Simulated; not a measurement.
Relaxed-ion elastic tensor of GaN (rock salt, Fm-3m) in GPa (Voigt order), the unnamed program at the PBEsol level (PAW); density 7.40 g/cm³, 9.39 Å³ per atom.

|  | 1 | 2 | 3 | 4 | 5 | 6 |
|---|---|---|---|---|---|---|
| 1 | 359 | 169 | 169 | 0.0 | 0.0 | 0.0 |
| 2 | 169 | 359 | 169 | 0.0 | 0.0 | 0.0 |
| 3 | 169 | 169 | 359 | 0.0 | 0.0 | 0.0 |
| 4 | 0.0 | 0.0 | 0.0 | 216 | 0.0 | 0.0 |
| 5 | 0.0 | 0.0 | 0.0 | 0.0 | 216 | 0.0 |
| 6 | 0.0 | 0.0 | 0.0 | 0.0 | 0.0 | 216 |

Problem. Is the crystal mechanically stable?

Solution. Yes: the smallest eigenvalue of C is 190 GPa.

Problem. Work out the Voigt, Reuss and Hill averages.

Solution. K_V = 232, K_R = 232, K_H = 232; G_V = 168, G_R = 143, G_H = 155 GPa.

Problem. Give Young's modulus, Poisson's ratio, Pugh's ratio and the universal anisotropy index.

Solution. E = 9KG/(3K + G) = 381 GPa; ν = 0.23; K/G = 1.49 (brittle by the Pugh limit of 1.75); A_U = 5G_V/G_R + K_V/K_R − 6 = 0.86.

Problem. Estimate the sound speeds and the Debye temperature.

Solution. v_l = √((K + 4G/3)/ρ) = 7700 m/s, v_t = √(G/ρ) = 4580 m/s, mean 5070 m/s; Θ = (h/k)(3n/4πV)^(1/3) v_m = 716 K.

Problem. Give the Zener ratio and Young's modulus along [100], [110] and [111].

Solution. A = 2C44/(C11 − C12) = 2.27; 1/E = S11 − 2(S11 − S12 − S44/2)Γ with Γ = 0, 1/4, 1/3 gives 251, 398, 495 GPa.

Problem. Solve the Christoffel equation for the three sound speeds along [100], [110], [111].

Solution. Eigenvalues of C_ijkl n_j n_l equal ρv². In km/s, slowest first: [100] 5.40, 5.40, 6.96; [110] 3.58, 5.40, 8.05; [111] 4.28, 4.28, 8.38.

This is a known high-pressure phase of the composition, computed here at zero pressure and temperature. Symmetry was held in the PBEsol relaxation; whether a distortion lowers the energy is not shown.

Potentials: the later of the program's two PAW sets.
